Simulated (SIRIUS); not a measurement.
# Trading accuracy for time on the (001) slab of SiO2 (cut from a parent of space group no. 92; 12 atoms in the cell)

```xyz
12
Lattice="4.8703 0.0000 0.0000 0.0000 4.8703 0.0000 0.0000 0.0000 18.1727" Properties=species:S:1:pos:R:3 pbc="T T T"
Si     3.4027     3.4027     8.2196
Si     3.9028     0.9675     9.9531
Si     1.4676     1.4676    11.6866
Si     0.9675     3.9028     6.4861
O      4.3520     3.7082     6.9723
O      3.5973     1.9168     8.7058
O      0.5183     1.1621    10.4392
O      1.2731     2.9535    12.1727
O      1.9168     3.5973     7.7335
O      1.1621     0.5183     6.0000
O      2.9535     1.2731    11.2004
O      3.7082     4.3520     9.4670
```

Base run: PBE, GBRV PBE ultrasoft pseudopotentials (plane waves; SIRIUS 7.12.0). Its settings: parameters.ngridk = 5 5 1; parameters.xc_functionals = [XC_GGA_X_PBE, XC_GGA_C_PBE]; parameters.gk_cutoff = 6.325 1/bohr; parameters.pw_cutoff = 14.143 1/bohr; parameters.smearing = cold; parameters.smearing_width = 0.00183747 Ha; potentials = GBRV PBE ultrasoft pseudopotentials; parameters.electronic_structure_method = pseudopotential; parameters.num_bands = 38; parameters.num_mag_dims = 0; parameters.num_dft_iter = 100; parameters.energy_tol = 1e-07 Ha; parameters.density_tol = 1e-06; mixer.type = anderson; mixer.beta = 0.7; mixer.use_hartree = false.

Forces above 1 eV/Å remain at this geometry. No dipole correction was used; where the two faces of such a cut differ, images can couple through a dipole. The bare cut can leave dangling bonds, and the run has no spin polarisation, so a lower magnetic or reconstructed surface may exist.

Runs, by their change from the base:
- A: parameters.ngridk: 5 5 1 → 1 1 1
- B: parameters.ngridk: 5 5 1 → 2 2 1
- C: parameters.ngridk: 5 5 1 → 3 3 1
- D: parameters.ngridk: 5 5 1 → 4 4 1
- E: base settings
- F: parameters.ngridk: 5 5 1 → 6 6 1
- G: parameters.ngridk: 5 5 1 → 7 7 1

Differences from run G, taken as the yardstick (the most refined here, and need not be converged itself); core times are rough figures from one shared machine:

```tsv
run	core time (% of G)	Δ energy (meV/atom)	largest change of a force vector (eV/Å)
A	10	124.0	1.125
B	20	1.6	0.033
C	30	0.1	0.002
D	50	0.0	0.000
E	50	0.0	0.000
F	90	0.0	0.000
G	100	0.0	0.000
```

The coarsest run whose energy per atom lies within 10 meV/atom of run G, with all finer runs doing so too: run B, at roughly 20 % of the time; its energy is off by 1.6 meV/atom.
